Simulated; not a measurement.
## InP and its competing phases

All numbers below come from DFT PBE, scalar-relativistic, plane waves, PAW. Settings: cutoff 420 eV, Γ-centred meshes spaced at most about 0.3 Å⁻¹ (2π included), Gaussian smearing. No spin polarisation.

The zero of energy is the elements' standard structures at the same level; no fitted shifts are applied. The references include black phosphorus.

These are static total energies at zero pressure. The reference form of P is held partly by dispersion forces, which this level lacks.

The competitors are the elements and 2 reference phases of this chemical system (from databases or known types: InP, InP3), relaxed at the same level; other known phases may be missing.

The candidate was reached from: 4-connected net, two elements alternating.

```yaml
crystal:
  lattice:
    - [9.47117, 0.00000, 0.00000]
    - [0.00000, 3.33884, 3.34113]
    - [0.00000, -3.33884, 3.34113]
  atoms:
    - { symbol: In, position: [0.36933, 0.26248, 0.86681] }
    - { symbol: In, position: [0.86933, 0.36681, 0.76248] }
    - { symbol: In, position: [0.13067, 0.76248, 0.36681] }
    - { symbol: In, position: [0.63067, 0.86681, 0.26248] }
    - { symbol: P, position: [0.37086, 0.75176, 0.11895] }
    - { symbol: P, position: [0.87086, 0.61895, 0.25176] }
    - { symbol: P, position: [0.12914, 0.25176, 0.61895] }
    - { symbol: P, position: [0.62914, 0.11895, 0.75176] }
```

Question: Where does it stand against these competitors?

Answer: Not the lowest form: another structure of the same formula lies lower. Its formation energy is 0.025 eV/atom. The lowest competing phase at this composition is this:

```
phase      space group             source  share of atoms  ΔE_f (eV/atom)
  InP  F-43m (No. 216)  Materials Project          1.0000          -0.245
```

The candidate lies 0.27 eV/atom above this phase. The candidate matches no cell in the subsets of the Crystallography Open Database and the Materials Project at hand. The margin is far too high for a likely synthesis.
